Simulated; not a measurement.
## BiF3-type RaH₃

Level of theory: DFT, r²SCAN, scalar-relativistic, no spin polarisation; plane waves to 600 eV with PAW datasets, Γ-centred 10×10×10 mesh, 0.05 eV Gaussian smearing. The datasets are the program's generated set soft_2.

```
Ra H
1.0
     0.00000    3.19581    3.19581
     3.19581    0.00000    3.19581
     3.19581    3.19581    0.00000
Ra H
1 3
Direct
  0.00000 0.00000 0.00000
  0.50000 0.50000 0.50000
  0.25000 0.25000 0.25000
  0.75000 0.75000 0.75000
```

The start was a prototype's sites filled with these elements, not a measured cell.

At this volume the pressure is -0.74 GPa; it isn't quite the equilibrium of this level of theory.

The cell has space group Fm-3m (read at 0.01 Å). In it the stress is -0.74, -0.74, -0.74, 0.00, 0.00, 0.00 GPa and the largest force component 0.000 eV/Å. Each change below starts from this cell, without further relaxation. Stress is in GPa, positive in compression, in the order xx, yy, zz, yz, xz, xy; energies are counted from the cell above and are free energies with the smearing's entropy, which match forces and stress in a metal.

Question: What happens when atom 4 (H) is moved by 0.05 Å along z?

Answer: The energy changes by 1.7 meV per cell, and the force on it along the shift is -0.068 eV/Å (−F/u = 1.36 eV/Å²). Stress: -0.74, -0.74, -0.75, 0.00, 0.00, 0.26.
```
atom  Fx (eV/Å)     Fy      Fz
 Ra1      0.000  0.000   0.070
  H2      0.000  0.000  -0.015
  H3      0.000  0.000   0.012
  H4      0.000  0.000  -0.068
```
In a harmonic crystal the energy would rise by −½F·u = ½ × 1.36 × 0.05² eV = 1.7 meV, which matches.

Question: A single strain component, atoms carried along, gave the stress -0.73, -0.74, -0.74, 0.45, 0.00, 0.00. Which component, and about how large?

Answer: An engineering strain of -2 % in yz; the energy changes by 1.8 meV per cell.

Question: All atoms and the cell are disturbed at random:
```xyz
4
Lattice="-0.0316 3.1533 3.1936 3.1817 -0.0276 3.1896 3.2036 3.1712 -0.0495" Properties=species:S:1:pos:R:3 pbc="T T T"
Ra    0.0291   -0.2132    0.2318
H     3.1047    3.0480    3.1408
H     1.4552    1.7089    1.4068
H     4.9416    4.9017    4.7210
```
Give the energy change, the stress and the forces.

Answer: 311.7 meV per cell; stress 1.23, -0.10, 0.33, 0.10, 0.59, 0.74 GPa.
```
atom  Fx (eV/Å)      Fy      Fz
 Ra1     -0.020   0.855  -0.856
  H2      0.034  -0.249   0.241
  H3     -0.058  -0.213   0.428
  H4      0.043  -0.394   0.187
```

Spin–orbit coupling, which matters for such heavy elements, is left out. The cell is a metal with an odd number of electrons, and spin polarisation wasn't tried.

Time and hardware: 4 timed runs behind this (r2SCAN single point; inputs of 4 atoms) took 12 to 57 s of wall time each, on 4 threads (processor not recorded). The program was a development build.
